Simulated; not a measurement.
Here is the system:

FeCo (CsCl type)

```xyz
2
Lattice="2.8387 0.0000 0.0000 0.0000 2.8387 0.0000 0.0000 0.0000 2.8387" Properties=species:S:1:pos:R:3 pbc="T T T"
Fe     0.0000     0.0000     0.0000
Co     1.4193     1.4193     1.4193
```

E(V) scan at fixed shape, V₀ the volume above. Symmetry pins the atoms to their sites.

Calculation: r2SCAN (plane waves to 500 eV, PAW, scalar-relativistic). k mesh 16×16×16 (Γ-centred), Fermi-Dirac smearing 0.05 eV. E stands for the smeared free energy. Compression counts positive. FeCo was relaxed with its symmetry unable to fall. Relaxed FeCo ends ferromagnetic. The magnetic order is the one the run started from; other orders were not tried. ΔE is measured from the relaxed starting cell.

The scan covers V/V₀ from 0.900 to 1.100 in 13 points.

**Question.** What is ΔE at V/V₀ = 1.100?

**Answer.** 60 meV/atom.

**Question.** What is ΔE at V/V₀ = 0.900?

**Answer.** 85 meV/atom.

**Question.** What pressure does the cell carry at V/V₀ = 0.900?

**Answer.** 26.3 GPa.

(Under strain, the slope of the energy per volume gives the stress and its curvature an elastic modulus.)
